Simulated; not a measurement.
Values for one crystal, relaxed and computed with PBEsol (plane waves, PAW); other levels are named.

```yaml
volume_per_atom: 26.15 Å³
band_gap: 2.52 eV (direct)
Formation energy from the elements (no fitted shifts): -1.22 eV/atom
Gap with spin–orbit coupling: 2.42 eV
electron_effective_mass: 0.18, 0.19, 0.19 mₑ (principal values)
Bulk modulus (Birch–Murnaghan fit): 47.4 GPa
conduction_band_minimum: at Γ
```

Task: Pick the material that matches.
A. MgF2, rutile
B. MgSe, wurtzite
C. MgIn2O4, I-4 (In on 2b, In on 2d, Mg on 2a, O on 8g)
D. MgS, rock salt

Result: B, MgSe, wurtzite

Space group P6_3mc (wurtzite). The first step of the workflow began from a Materials Project structure, measured or hypothetical; the Crystallography Open Database copy checked does not list it. COD files the formula under space group No. 225. Whether it is the stable phase at ambient conditions was not checked. Symmetry was held in the PBEsol relaxation; whether a distortion lowers the energy is not shown. The references are the lowest solids computed at this level, not always the standard phases. Spin–orbit coupling is left out wherever it is not named.

Potentials: the earlier of the program's two PAW sets. The files were generated under PBE; for other functionals the program regenerates the frozen cores, and for LDA and PBEsol the local potential too.
